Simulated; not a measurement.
C in space group P6_122 (No. 178; C on 6b), PBEsol (plane waves, PAW). The conduction-band minimum lies on the Γ–A line, 39 % of the way from Γ, with 2 equivalent valleys. Second derivatives d²E/dk² of the lowest band at one valley (eV·Å²), along Cartesian directions:

| direction | d²E/dk² |
|---|---|
| [100] | 1.387 |
| [010] | 1.387 |
| [001] | 26.14 |
| [110] | 1.387 |
| [101] | 13.75 |
| [011] | 13.75 |

Task: Find the principal effective masses, the density-of-states mass and the conductivity mass.

Result: Off-diagonal terms follow from H_xy = H[110] − (H_xx + H_yy)/2, and m*/mₑ = 7.620 eV·Å² over each eigenvalue: 0.29, 5.5, 5.5. One valley's DOS mass (m₁m₂m₃)^(1/3) = 2.1, conductivity mass 3/(Σ 1/mᵢ) = 0.79 mₑ.

Task: What effective density of states Nc follows at 300 K for parabolic valleys?

Result: Nc = 2.509e19 × 2 × (2.1)^(3/2) ≈ 1.5e20 cm⁻³.

Task: With the computed static dielectric constant 5.32 (mean of the diagonal), estimate a hydrogenic donor's binding energy and radius.

Result: E = 13.606 eV × 0.79/5.32² ≈ 380 meV; a = 0.529 Å × ε/m* ≈ 3.6 Å. Semilocal masses tend to be too small where the gap is.

The start of the workflow was typed in or built on a structure type; neither database checked (COD, Materials Project) lists it. It is not the phase usual at ambient conditions (space group No. 194, 227). Symmetry was held in the PBEsol relaxation; phonons on a q-mesh show no instability.

Potentials: the earlier of the program's two PAW sets. The files were generated under PBE; for other functionals the program regenerates the frozen cores, and for LDA and PBEsol the local potential too.
